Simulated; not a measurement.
Relaxed PbS (rock salt):

```xyz
4
Lattice="0.0000 6.0091 6.0091 3.0045 3.0045 6.0091 3.0045 3.0045 0.0000" Properties=species:S:1:pos:R:3 pbc="T T T"
Pb     0.0000     0.0000     0.0000
Pb     3.0045     6.0091     9.0136
S      3.0045     9.0136     9.0136
S      3.0045     6.0091     6.0091
```

The atoms are displaced by Q × the pattern below (from a DFPT mode at X = (0.5, 0.5, 0.0), largest move 1; Q in Å), at fixed cell. It is one choice among 2 degenerate patterns. (q is in reciprocal vectors of the primitive cell; the cell shown is doubled to hold the pattern.)

```tsv
atom	x	y	z
Pb1	0.000	-1.000	0.000
Pb2	0.000	1.000	0.000
S3	0.000	-0.087	0.000
S4	0.000	0.087	0.000
```

The numbers are results of PBE (plane waves to 420 eV, PAW, scalar-relativistic), not measurements. k mesh 10×10×10 (Γ-centred), Fermi-Dirac smearing 0.05 eV. The energy includes the smearing's −TS. PbS was relaxed with its symmetry unable to fall. Spin-orbit coupling is left out, though Pb is heavy. The relaxation of PbS began in Pnma and ended in this group. ΔE is measured from the undisplaced structure.

| Q (Å) | ΔE (meV/cell) |
|---|---|
| -0.180 | 40.8 |
| -0.150 | 26.5 |
| -0.120 | 16.0 |
| -0.090 | 8.6 |
| -0.060 | withheld |
| -0.030 | 0.9 |
| 0.000 | 0.0 |
| 0.030 | 0.9 |
| 0.060 | withheld |
| 0.090 | 8.6 |
| 0.120 | 16.0 |
| 0.150 | 26.5 |
| 0.180 | 40.8 |

### Question
Fit an even polynomial form (powers 2, 4) to the given rows and predict ΔE at Q = 0.060.

### Answer
Least squares on the 11 given rows: ΔE = (993.5)·Q² + (8200)·Q⁴, in meV/cell with Q in Å; root-mean-square residual 0.01 meV/cell. At 0.060 the fit gives 3.7 meV/cell; the calculation gives 3.7 meV/cell, the same to the digits shown. The quadratic term alone would give 3.6 meV/cell.

(A displaced cell: forces are minus the slopes of the energy, force constants its curvatures, and phonons follow from these.)
